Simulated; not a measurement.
BeCdS$_{2}$ in space group P3m1 (No. 156; Cd on 1b, S on 1b, Be on 1c, S on 1c) under volume change, DFT-r²SCAN with PAW potentials, shape and atoms relaxed at each volume.

```json
[
 {"V (Å³/atom)": "17.770", "E − E(relaxed) (meV/atom)": "38.6", "P (GPa)": "7.60", "gap on the k-mesh (eV)": "2.32"},
 {"V (Å³/atom)": "18.355", "E − E(relaxed) (meV/atom)": "16.3", "P (GPa)": "4.68", "gap on the k-mesh (eV)": "2.35"},
 {"V (Å³/atom)": "18.941", "E − E(relaxed) (meV/atom)": "3.9", "P (GPa)": "2.17", "gap on the k-mesh (eV)": "2.37"},
 {"V (Å³/atom)": "19.527", "E − E(relaxed) (meV/atom)": "0.0", "P (GPa)": "0.00", "gap on the k-mesh (eV)": "2.37"},
 {"V (Å³/atom)": "20.113", "E − E(relaxed) (meV/atom)": "3.5", "P (GPa)": "-1.88", "gap on the k-mesh (eV)": "2.36"},
 {"V (Å³/atom)": "20.699", "E − E(relaxed) (meV/atom)": "13.4", "P (GPa)": "-3.50", "gap on the k-mesh (eV)": "2.34"},
 {"V (Å³/atom)": "21.285", "E − E(relaxed) (meV/atom)": "28.9", "P (GPa)": "-4.91", "gap on the k-mesh (eV)": "2.32"}
]
```

### Question
What does a third-order Birch–Murnaghan fit give for V₀, B₀ and B′?

### Answer
V₀ = 19.53 Å³/atom, B₀ = 67.2 GPa, B′ = 3.8.

The start of the workflow was typed in or built on a structure type; neither database checked (COD, Materials Project) lists it. Whether it is the stable phase at ambient conditions was not checked. The r²SCAN relaxation kept the symmetry of its start; whether a distortion lowers the energy is not shown. The volume moved by 25 % from the start of the relaxation. Scalar-relativistic: spin–orbit coupling is off unless named, which matters more the heavier the elements.

Potentials: the earlier of the program's two PAW sets. The files were generated under PBE; for other functionals the program regenerates the frozen cores, and for LDA and PBEsol the local potential too.
